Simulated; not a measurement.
LiCl (rock salt, Fm-3m) at seven volumes, HSE06 in a plane-wave PAW code, scaled uniformly. One row is withheld.

```csv
V (Å³/atom),P (GPa),gap on the k-mesh (eV)
15.218,?,?
15.720,2.39,8.18
16.221,1.11,7.97
16.723,0.01,7.78
17.225,-0.92,7.60
17.726,-1.71,7.44
18.228,-2.38,7.28
```

Question: Fit the shown pressures and predict the withheld one.

Answer: P = (3/2)B₀(x^(7/2) − x^(5/2))[1 + (3/4)(B′ − 4)(x − 1)] with x = (V₀/V)^(2/3). Least squares on the six rows gives V₀ = 16.729 Å³/atom, B₀ = 33.5 GPa, B′ = 4.42. At V = 15.218, x = 1.0651 and P = 3.91 GPa. The run itself gave 3.90 GPa.

Question: Do the same for the gap.

Answer: A parabola in y = ln(V/V₀) gives E_g = 7.78 + (-6.2)y + (5)y² eV; at y = -0.0947 that is 8.40 eV. The run gave 8.31 eV, so one smooth curve does not hold; the edges may move to other bands or points.

Symmetry was held in the HSE06 relaxation.

Potentials: the later of the program's two PAW sets.
